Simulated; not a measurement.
The relaxed structure here is a generated cell of SnO: the first start was made by placing the elements on the sites of a structure type, and the end was not matched to a known phase here, so it may be hypothetical. Known forms of SnO include space group No. 129.

The end point of a relaxation of SnO. Space group Cmmm (No. 65), AFLOW prototype AB_oC8_65_j_g (as in VIr). These are PBE (plane waves to 420 eV, PAW, scalar-relativistic) values and carry that method's errors.

```cif
data_O2Sn2
_chemical_formula_sum 'Sn2 O2'
_space_group_name_H-M_alt 'P 1'
_space_group_IT_number 1
_cell_length_a 4.87485
_cell_length_b 4.87485
_cell_length_c 2.97665
_cell_angle_alpha 90.000
_cell_angle_beta 90.000
_cell_angle_gamma 97.043
loop_
_space_group_symop_operation_xyz
  'x, y, z'
loop_
_atom_site_label
_atom_site_type_symbol
_atom_site_fract_x
_atom_site_fract_y
_atom_site_fract_z
_atom_site_occupancy
Sn1 Sn 0.27765 0.27765 0.00000 1
Sn2 Sn 0.72235 0.72235 0.00000 1
O1 O 0.32938 0.67062 0.50000 1
O2 O 0.67062 0.32938 0.50000 1
```

Volume per atom: 17.55 Å³
Band gap: zero (metallic)
Density of states at the Fermi level: about 0.036 states/eV/atom (0.05 eV Fermi–Dirac broadening, 10×10×16 k-mesh)
Shortest distances: O–Sn 2.41 Å; O–O 2.49 Å; Sn–Sn 2.87 Å
k-mesh: 10×10×16

Band energies at high-symmetry points (eV from the Fermi level; labels of this space group; no spin-orbit coupling), from −5 eV up to 2.6 eV:

```tsv
point	energies
Γ	-4.93 -4.65 -2.24 -1.78 -1.40 -1.21 2.41
Y	-2.64 -2.33 -2.05 -1.70 -1.46 -0.18 0.31 0.85
C0	-2.79 -2.32 -2.05 -1.60 -1.46 -0.46 0.37 1.14
Σ0	-2.79 -2.32 -2.05 -1.60 -1.46 -0.46 0.37 1.14
Z	-3.92 -3.66 -3.60 -2.71 -1.83 -1.16 -0.98 -0.63 1.81 1.99
A0	-4.64 -4.45 -3.44 -1.90 -1.90 -1.06 1.56
E0	-4.64 -4.45 -3.44 -1.90 -1.90 -1.06 1.56
T	-4.67 -4.50 -3.31 -2.15 -1.86 -1.07 1.57
```

No spin polarisation in the result.

The run could not lose the symmetry of its start, so the end can be a saddle point.

It was reached from a disturbed copy of a Pm-3m (No. 221) cell (CsCl type), against which it lies -0.12 eV/atom.
